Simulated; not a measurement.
A starting guess for Ta:

```xyz
1
Lattice="-1.6550 1.6550 1.6550 1.6550 -1.6550 1.6550 1.6550 1.6550 -1.6550" Properties=species:S:1:pos:R:3 pbc="T T T"
Ta     0.0000     0.0000     0.0000
```

Question: What pressure does the unnamed program at the r²SCAN+D4 level (PAW) find here?

Answer: -2.2 GPa.

Question: Cell and atoms are relaxed under the start's symmetry. What changes?

Answer: The volume shrinks by 1.0 % and the energy changes by -1 meV/atom; space group Im-3m. Structure at the end of this first relaxation, on a 14×14×14 k-mesh:
```xyz
1
Lattice="-1.6492 1.6492 1.6492 1.6492 -1.6492 1.6492 1.6492 1.6492 -1.6492" Properties=species:S:1:pos:R:3 pbc="T T T"
Ta     0.0000     0.0000     0.0000
```

Symmetry was held in the r²SCAN+D4 relaxation. The run is not spin-polarised. The pairwise dispersion correction was not fitted to metals. Scalar-relativistic: spin–orbit coupling is off unless named, which matters more the heavier the elements.

Potentials: the later of the program's two PAW sets.
